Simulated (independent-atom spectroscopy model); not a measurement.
K₂Se₅: microprobe k-ratios

Material: K₂Se₅, density 3.685 g/cm³ (from a DFT-relaxed cell). k-ratios are calculated against notional pure-element standards by Monte Carlo with 8000 tracks; absorption is included, secondary fluorescence is not, and H to Be give no line.

Beam 20 keV at normal incidence, take-off angle 40°.

| line | mass share (%) | k-ratio | k / mass fraction | escaping fraction | mean depth (nm) |
| --- | --- | --- | --- | --- | --- |
| K Kα | 16.5 | 0.150 | 0.91 | 0.74 | 750 |
| Se Lα | 83.5 | 0.781 | 0.94 | 0.61 | 820 |

Run: 0.96 s of CPU time on 1 thread of Intel(R) Xeon(R) Processor @ 2.60GHz (shared host), peak memory 0.87 GiB. The time includes the standards where they had not yet been cached.
